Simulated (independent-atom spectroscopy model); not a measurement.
Line intensities are computed for a thin foil, without absorption or detector efficiency. Only a fixed set of main lines is modelled (Kα, Kβ; from Sc Lℓ, Lη, Lα, Lβ1-4,6,15, Lγ1-3; from Gd Mα and Mβ, which are rough), and Siegbahn partners within 80 eV are merged at their weighted mean. Lines under 0.5 % are left out. Conditions: 60 keV beam, spectrum up to 40 keV.

Task: Which composition gives this spectrum?

| energy (keV) | relative intensity |
| --- | --- |
| 0.525 | 69.0 |
| 4.289 | 3.9 |
| 4.730 | 1.2 |
| 4.838 | 100.0 |
| 5.263 | 43.6 |
| 5.276 | 6.6 |
| 5.363 | 10.0 |
| 5.434 | 0.89 |
| 5.613 | 16.2 |
| 6.054 | 7.2 |
| 6.335 | 3.9 |
| 34.279 | 1.6 |
| 34.720 | 3.0 |
| 39.258 | 0.59 |

In this model the signal per atom, relative to the largest, is 0.690 for the peak at 0.525, 1.00 for the peak at 4.838.

A. CeO₂
B. Ce₂O
C. CeO
D. Ce₅O₉

Result: C. Assignments: 0.525 O Kα1,2, 4.289 Ce Lℓ, 4.730 Ce Lη, 4.838 Ce Lα1,2, 5.263 Ce Lβ1, 5.276 Ce Lβ4, 5.363 Ce Lβ3, 5.434 Ce Lβ6, 5.613 Ce Lβ2,15, 6.054 Ce Lγ1, 6.335 Ce Lγ2,3, 34.279 Ce Kα2, 34.720 Ce Kα1, 39.258 Ce Kβ1. Intensity over signal per atom gives O 69.0/0.690 ≈ 100, Ce 100.0/1.00 ≈ 100, in the ratio 1 : 1.
